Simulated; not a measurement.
Bi2NiTe4:
```xyz
7
Lattice="4.2229 0.0000 0.0000 -2.1114 3.6571 0.0000 0.0000 0.0000 48.0000" Properties=species:S:1:pos:R:3 pbc="T T F"
Te     0.0000     0.0000    29.3152
Bi     2.1114     1.2190    20.4573
Te     2.1114     1.2190    25.3632
Bi     0.0000     2.4381    27.5427
Te     0.0000     2.4381    22.6368
Ni     0.0000     0.0000    24.0000
Te     0.0000     0.0000    18.6848
```
The run is spin-polarised, in the one order tried: ferromagnetic.
The layer is periodic in x and y and isolated along z.

Relaxed with r²SCAN+D4.

All from the unnamed program at the r²SCAN+D4 level (PAW), unless another level is named. Give the Bader charges.

Te -0.55 to -0.43, Bi +0.76, Ni +0.45 e.

Predict the net moment.

0.29 μB per atom.

Space group P-3m1 (MnBi2Te4-type). The layer was typed in or built on a layer type; whether it exists free-standing was not checked. The r²SCAN+D4 relaxation kept the symmetry of its start; whether a distortion lowers the energy is not shown. Magnetic state: ferromagnetic, the only order run, not a proven ground state. The cell computed holds one magnetic atom, so no antiferromagnetic order was within reach. Other orbital occupations within this spin state were not tried. No Hubbard U is applied. Scalar-relativistic: spin–orbit coupling is off unless named, which matters more the heavier the elements.

Potentials: the later of the program's two PAW sets.
